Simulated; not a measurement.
TiPbO3 (tetragonal-perovskite type, space group P4mm)

```
CELL_PARAMETERS angstrom
      3.85890     0.00000     0.00000
      0.00000     3.85890     0.00000
      0.00000     0.00000     4.26915
ATOMIC_POSITIONS crystal
  Ti 0.50000 0.50000 0.46630
  Pb 0.00000 0.00000 0.00664
  O  0.50000 0.50000 0.87880
  O  0.50000 0.00000 0.37713
  O  0.00000 0.50000 0.37713
```

E(V) scan at fixed shape, V₀ the volume above. The atoms relax within the cell's symmetry.

All values below come from PBEsol (plane waves to 420 eV, PAW, scalar-relativistic). k mesh 9×9×8 (Γ-centred), Fermi-Dirac smearing 0.05 eV. E stands for the smeared free energy. Stress and pressure are positive under compression. With the shape held, the modulus is that of even scaling; a crystal free to change shape is softer. Spin-orbit coupling is left out, though Pb is heavy. The PAW data are the program's earlier set. TiPbO3 is run without spin polarisation. TiPbO3 was relaxed with its symmetry unable to fall. The zero of ΔE is the relaxed starting cell.

```csv
V (Å³/atom),ΔE (meV/atom)
11.952,18.7
12.104,withheld
12.257,6.3
12.409,2.7
12.562,0.7
12.714,0.0
12.867,0.6
13.020,2.4
13.172,5.3
13.325,9.2
13.477,14.0
```

Problem. Fit a third-order Birch-Murnaghan form (E₀, V₀, B₀, B₀′ free) to the given rows and predict ΔE at V = 12.104.

Solution. Least squares on the 10 given rows: ΔE = E₀ + (9V₀B₀/16)·y²·[2 + (B₀′ − 4)y], y = (V₀/V)^(2/3) − 1, with V₀ = 12.715 Å³/atom, B₀ = 113.0 GPa (160.2 GPa = 1 eV/Å³; the term in eV is multiplied by 1000), B₀′ = 6.19, E₀ = -0.02 meV/atom; root-mean-square residual 0.02 meV/atom. At 12.104 the fit gives 11.6 meV/atom; the calculation gives 11.6 meV/atom, the same to the digits shown. For the pressure the fit gives 6.5 GPa against the computed 6.5 GPa.

(A scan under strain: stresses follow from slopes of the energy per volume, elastic moduli from its curvatures.)
